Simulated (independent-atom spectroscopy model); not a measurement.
**Ti₂NiS₄: calculated X-ray and electron spectroscopy data**

Density 4.124 g/cm³ (from a DFT-relaxed cell); formula mass 283 g/mol; mass fractions Ti 33.9 %, Ni 20.8 %, S 45.4 %.

**Photoelectron survey.** Simulated survey. Each area is atoms × Dirac-Hartree-Slater cross section × dipole angular factor (unpolarised light) × TPP-2M mean free path, with flat transmission and tabulated elemental binding energies, so there are no chemical shifts. The TPP-2M gap parameter is set to 0, which shortens the paths if the solid is an insulator. Listed are full shells bound by more than 14 eV, with kinetic energy above 150 eV and area above 1 % of the strongest (a doublet is listed only if both partners pass the cuts on binding and kinetic energy, and then whole if its stronger partner passes 1 %); Auger lines and the 2s levels of N, O and F are left out, and shallow levels are bands in real solids.

Conditions: photon energy 1486.7 eV, 54.7° between source and analyser.

| binding energy (eV) | assignment | relative intensity |
| --- | --- | --- |
| 32.6 | Ti 3p | 20.6 |
| 58.7 | Ti 3s | 11.9 |
| 66.2 | Ni 3p3/2 | 18.2 |
| 68.0 | Ni 3p1/2 | 9.4 |
| 110.8 | Ni 3s | 10.9 |
| 162.5 | S 2p3/2 | 52.2 |
| 163.6 | S 2p1/2 | 26.7 |
| 230.9 | S 2s | 65.9 |
| 453.8 | Ti 2p3/2 | 100.0 |
| 460.2 | Ti 2p1/2 | 51.4 |
| 560.9 | Ti 2s | 59.2 |
| 852.7 | Ni 2p3/2 | 96.6 |
| 870.0 | Ni 2p1/2 | 49.0 |
| 1008.6 | Ni 2s | 29.2 |

**Photon attenuation.** Computed as the mass-weighted sum of elemental attenuation coefficients from the Elam tables.

| hν (keV) | μ/ρ (cm²/g) | half-value layer (mm) | photo (%) | coherent (%) | incoherent (%) |
| --- | --- | --- | --- | --- | --- |
| 18.8 | 17.98 | 0.0935 | 97.0 | 2.3 | 0.7 |
| 20 | 15.10 | 0.111 | 96.6 | 2.6 | 0.8 |
| 30 | 4.790 | 0.351 | 92.7 | 4.4 | 2.9 |
| 40 | 2.152 | 0.781 | 87.2 | 6.2 | 6.6 |
| 50 | 1.190 | 1.41 | 80.2 | 7.7 | 12.1 |
| 80 | 0.4063 | 4.14 | 55.4 | 10.1 | 34.5 |
| 140.5 | 0.1809 | 9.29 | 21.7 | 8.0 | 70.3 |
| 150 | 0.1700 | 9.89 | 18.9 | 7.6 | 73.6 |
| 438 | 0.09100 | 18.5 | 1.5 | 1.8 | 96.7 |
| 646 | 0.07609 | 22.1 | 0.7 | 1.0 | 98.4 |

**Electron-excited X-ray lines.** Calculated thin-foil intensities (RBEB ionisation, xraylib yields and rates) for an ideal detector. Only a fixed set of main lines is modelled (Kα, Kβ; from Sc Lℓ, Lη, Lα, Lβ1-4,6,15, Lγ1-3; from Gd Mα and Mβ, which are rough), and Siegbahn partners within 80 eV are merged at their weighted mean. Lines under 0.5 % are left out.

Conditions: 120 keV beam, spectrum up to 10 keV.

Peaks as energy (keV) (assignment, relative intensity): 0.395 (Ti Lℓ, 5.2), 0.401 (Ti Lη, 1.8), 0.452 (Ti Lα1,2, 12.7), 0.458 (Ti Lβ1, 4.7), 0.529 (Ti Lβ3,4, 1.7), 0.743 (Ni Lℓ, 1.9), 0.851 (Ni Lα1,2, 25.1), 0.868 (Ni Lβ1, 6.9), 0.940 (Ni Lβ3,4, 1.3), 2.307 (S Kα1,2, 100.0), 2.464 (S Kβ1,3, 6.2), 4.509 (Ti Kα1,2, 53.8), 4.932 (Ti Kβ1,3, 7.0), 7.472 (Ni Kα1,2, 24.5), 8.265 (Ni Kβ1,3, 3.3).

**X-ray fluorescence.** Calculated with the Sherman equation for a thick sample under monochromatic light: primary fluorescence only, ideal detector. Only a fixed set of main lines is modelled (Kα, Kβ; from Sc Lℓ, Lη, Lα, Lβ1-4,6,15, Lγ1-3; from Gd Mα and Mβ, which are rough), and Siegbahn partners within 80 eV are merged at their weighted mean. Lines under 1 keV or 0.3 % are left out.

Conditions: 40 keV photons, incidence 45°, take-off 45° from the surface.

| energy (keV) | assignment | relative intensity | depth (μm) |
| --- | --- | --- | --- |
| 2.307 | S Kα1,2 | 1.8 | 2.7 |
| 4.509 | Ti Kα1,2 | 20.2 | 5.8 |
| 4.932 | Ti Kβ1,3 | 3.3 | 7.3 |
| 7.472 | Ni Kα1,2 | 100.0 | 12 |
| 8.265 | Ni Kβ1,3 | 17.6 | 15 |

The depth is the 1/e sampling depth of each line in this geometry.
